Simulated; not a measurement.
SnO:
```xyz
8
Lattice="3.8284 0.0000 0.0000 0.0000 3.8284 0.0000 0.0000 0.0000 41.0000" Properties=species:S:1:pos:R:3 pbc="T T F"
Sn     1.9142     0.0000    19.2646
Sn     0.0000     1.9142    16.9223
O      1.9142     1.9142    18.0948
O      0.0000     0.0000    18.0948
Sn     1.9142     0.0000    24.0777
Sn     0.0000     1.9142    21.7354
O      1.9142     1.9142    22.9052
O      0.0000     0.0000    22.9052
```
Free-standing layer in the xy plane with vacuum along z and no interaction between images.

Relaxed with PBE+D3(BJ). Special points in fractions of this cell's reciprocal vectors: M (0.500, 0.500, 0.000); Γ (0.000, 0.000, 0.000); X (0.000, 0.500, 0.000).

**Question.** List the band energies nearest the valence-band maximum at these points for plane-wave PAW PBE+D3(BJ) with spin–orbit coupling.

**Answer.** In eV from the valence-band maximum; about four levels below and three above (degenerate sets whole), none deeper than 8.9 eV; points with the same levels are listed once.

```json
[
 {"k": "M", "below": "-1.44 -1.44 -1.44 -1.44", "above": "1.04 1.04 1.04 1.04"},
 {"k": "Γ", "below": "-1.25 -1.25 -0.04 -0.04", "above": "2.15 2.15 2.24 2.24"},
 {"k": "X", "below": "-1.26 -1.26 -1.26 -1.26", "above": "2.34 2.34 2.34 2.34"}
]
```

Space group P4/nmm (bilayer, started AA). The layer was typed in or built on a layer type; whether it exists free-standing was not checked. The PBE+D3(BJ) relaxation kept the symmetry of its start; its stability against distortions is not shown here.

Potentials: the later of the program's two PAW sets.
